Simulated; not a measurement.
Problem. Bulk modulus by a P(V) fit from PBE minus that from PBEsol (% of the latter), each on its own relaxed cell (plane waves, PAW; no spin–orbit coupling, no Hubbard U), over 16 phases of the class «oxides of main-group metals» (silicon and cadmium counted in): what sign and size do you expect?

Solution. Mean -9 %, median -9 %, mean absolute 9 %; eight in ten lie between -11 and -6 %, and 0 % are above zero.

Some cases that may be named, with their rank among the 16 from the lowest: CdO, rock salt -13 % (rank 1); SnO, zinc blende -10 % (rank 5); SiO2, rutile -10 % (rank 7); MgO, rock salt -5 % (rank 15).

The phases are those computed here (of each formula those with measured values and the lowest at some level), not a balanced benchmark, and neither functional is the truth. Pairs that end in unlike spin orders or unlike minima (c/a over 6 % apart, 30 % for weakly bound crystals), magnets with 4f shells, solids of gases and phases set aside for tests are left out.

Typed or built starts, not in the databases checked: SnO, zinc blende. Not the usual ambient phase: SnO, zinc blende; SiO2, rutile. Unstable at this level: SnO, zinc blende with PBEsol. All cells were relaxed under the symmetry of their starts (and spin orders); stability against distortions was not tested throughout. Scalar-relativistic: spin–orbit coupling is off unless named, which matters more the heavier the elements.

Potentials: the later of the program's two PAW sets.

The program is a plane-wave DFT code.
